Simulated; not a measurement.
## CrB-type AcCd

The computed numbers are results of PBE, scalar-relativistic (no spin polarisation) in a plane-wave PAW code at 600 eV, 10×10×8 k-mesh, Gaussian smearing of 0.05 eV; PAW files: the program's generated set soft_2.

```cif
data_structure
_symmetry_space_group_name_H-M 'P 1'
_symmetry_Int_Tables_number 1
_cell_length_a 6.9022
_cell_length_b 6.9022
_cell_length_c 5.1406
_cell_angle_alpha 90.000
_cell_angle_beta 90.000
_cell_angle_gamma 145.860
_cell_volume 137.44
loop_
_atom_site_label
_atom_site_type_symbol
_atom_site_fract_x
_atom_site_fract_y
_atom_site_fract_z
_atom_site_occupancy
Ac1 Ac 0.84412 0.15588 0.25000 1
Ac2 Ac 0.15588 0.84412 0.75000 1
Cd1 Cd 0.56719 0.43281 0.25000 1
Cd2 Cd 0.43281 0.56719 0.75000 1
```

This is a trial structure made by placing the elements on a prototype's sites, so it needn't be the stable form.

The cell is relaxed to zero pressure at this level.

Path: Γ–Y–C0 | Σ0–Γ–Z–A0 | E0–T–Y | Γ–S–R–Z–T, with Γ = (0.000, 0.000, 0.000), Y = (-0.500, 0.500, 0.000), C0 = (-0.274, 0.726, 0.000), Σ0 = (0.274, 0.274, 0.000), Z = (0.000, 0.000, 0.500), A0 = (0.274, 0.274, 0.500), E0 = (-0.274, 0.726, 0.500), T = (-0.500, 0.500, 0.500), S = (0.000, 0.500, 0.000), R = (0.000, 0.500, 0.500) in reciprocal vectors of the calculation's cell.

**Question.** Is it a metal or an insulator, and if it has a gap, where are the band edges on this path?

**Answer.** A metal: bands cross the Fermi level.

Bands as a text map, energy in eV from the Fermi level (dashes), each leg drawn with the same width:
```
  4.86 |***********   **************** ***************    **************
  4.57 |** ****** **** *****************    *********     * **********  
  4.29 |******     ***** ** ******  *** *   ************* *** *****     
  4.00 | ***   *  *******  **** * ******** * **    ** ****** *  *  *    
  3.71 |*  ******  ****  **********       *** ****** *   *  ************
  3.43 |  *****  ****** *   ***** **     *     **   ********** ****  *  
  3.14 |** ** *******   ***** *  *  ***   **  *  **  *   *    *    *  **
  2.86 |******** *   *** ***        ** *   *********  *** ***       *   
  2.57 |**     *** **  *  ** *     *  * *******  *  ****** * **      ***
  2.29 |**      ***      **** * ***        ***   **  * ****    *        
  2.00 |********   ** * ***  * *       ************ * *         ********
  1.71 |  **         *     *  *          * *  *    *                **  
  1.43 |***    *  *   * ********            **   *** *           ***    
  1.14 |   ******* *****        *       *    ****   *           *       
  0.86 |        * *** ***          ***      * *    * *     *            
  0.57 |***     **   * * ****     *   **   *     ******** **** *        
  0.29 |   *     **** *      *** *     *****         ** ***   * ********
  0.00 |-------*-----*-**----**-*-*---*--------*----*-****----**--------
 -0.29 |**********     ******    * ***      **  ******   *****          
 -0.57 |********* *   *  ****     *           ****** *  *  *  *         
 -0.86 |*        * ***   *** **    *             ***  **     * *        
 -1.14 | *******  ****  *       *   **      *****      ******   *       
 -1.43 |             *      *  *      *       *     * * * *      ***    
 -1.71 |           **  *     **        **  *         *   *          **  
 -2.00 |          *   *                  **                           **
 -2.29 |           ****                    * *                          
 -2.57 |         *     *                             *****              
 -2.86 |                                    *       *     *             
        Γ    Y     CΣ     Γ    Z    AE    T     YΓ     S    R    Z     T
```

No spin–orbit coupling, a notable omission for heavy elements.

Cost: the PBE single point behind this (4 atoms in its input) took 8.1 min on 2 threads (processor not recorded). The program was a development build.
